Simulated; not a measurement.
CdO (rock salt, Fm-3m), PBEsol (plane waves, PAW), all energies at zero smearing, with the estimated change up to a 700 eV cutoff added, with one set of potentials and settings (totals compare only within such a set). Cell of 2 atoms (1 Cd, 1 O): -8744.560 eV.

```csv
element,reference phase,E (eV/atom)
Cd,"P6_3/mmc, 2 atoms in the cell",-8184.1338
O,"C2/m, 4 atoms in the cell, spin-polarised",-558.3609
```

Formation energy per atom, worked out: (-8744.560 − 1×(-8184.1338) − 1×(-558.3609))/2 = -1.032 eV/atom (-100 kJ per mol of atoms), at 0 K, without zero-point energy or fitted corrections.

The cell was relaxed with PBEsol under the symmetry of its start. The references are the lowest solids computed at this level, not always the standard phases (solids in place of the gases).

Potentials: the earlier of the program's two PAW sets. The files were generated under PBE; for other functionals the program regenerates the frozen cores, and for LDA and PBEsol the local potential too.
